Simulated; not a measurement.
What DFT gives for KO₃F

```yaml
crystal:
  lattice:
    - [2.81733, 1.62659, 3.13414]
    - [-2.81733, 1.62659, 3.13414]
    - [0.00000, -3.25318, 3.13414]
  atoms:
    - { symbol: K, position: [0.00000, 0.00000, 0.00000] }
    - { symbol: F, position: [0.40500, 0.40500, 0.40500] }
    - { symbol: O, position: [0.56500, 0.17200, 0.56500] }
    - { symbol: O, position: [0.56500, 0.56500, 0.17200] }
    - { symbol: O, position: [0.17200, 0.56500, 0.56500] }
```

Method: PBE, no spin polarisation; PAW, plane waves to 420 eV, 6×6×6 Γ-centred mesh, cold occupations (width 0.0424 eV), atoms fixed.

Is the cell too large or too small?

The pressure is 21.1 GPa (compression positive), so with the atoms held at these fractions the cell would first expand; the forces are large, so a full relaxation may end otherwise. The principal stresses 4.2, 29.5, 29.5 GPa differ, so its shape would change too.

Is it stable against the elements?

1.38 eV an atom against the elements' usual phases (free molecules for gases, crystals otherwise, with no correction for O₂ or N₂), so at this geometry it isn't bound against them. Relaxing would lower it.

What is the character of the valence top and the conduction bottom?

Within 0.7 eV of the edges, the states project mainly on O p (94 %) below the gap and on O p (75 %) and F s (15 %) above it.

Give the Bader charges.

Bader charges in e: K +0.89, O -0.36, F +0.20. In the mean K gives up most and O takes most.

Where is the largest force?

The largest is on O3 (and as large on other atoms): 8.80 eV/Å, components (7.45, -4.30, 1.90). It makes 180° with the line to a nearest neighbour, F2 at 1.31 Å, pointing away from it.

Describe some of the short contacts.

F–O at 1.31 Å: least valence density 2.48 e/Å³ and ELF 0.54 there. K–O at 2.95 Å: least valence density 0.06 e/Å³ and ELF 0.02 there, a closed-shell (ionic or weak) contact. K–F at 3.32 Å: least valence density 0.05 e/Å³ and ELF 0.02 there, a closed-shell (ionic or weak) contact. These are pseudo-fields; inside the PAW spheres they differ from the all-electron ones.

Is there a gap, and of what kind?

The gap is 2.08 eV, indirect (the least direct gap found is 2.21 eV). A semilocal functional usually gives too small a gap.

Origin: a known structure type with other elements, at an estimated volume, so it need not be a known compound. Caveats: atoms or cell far from equilibrium.

Cost: the run behind this (5 atoms in its input) took 38 s of wall time on one thread (processor not recorded). The program was a development build.
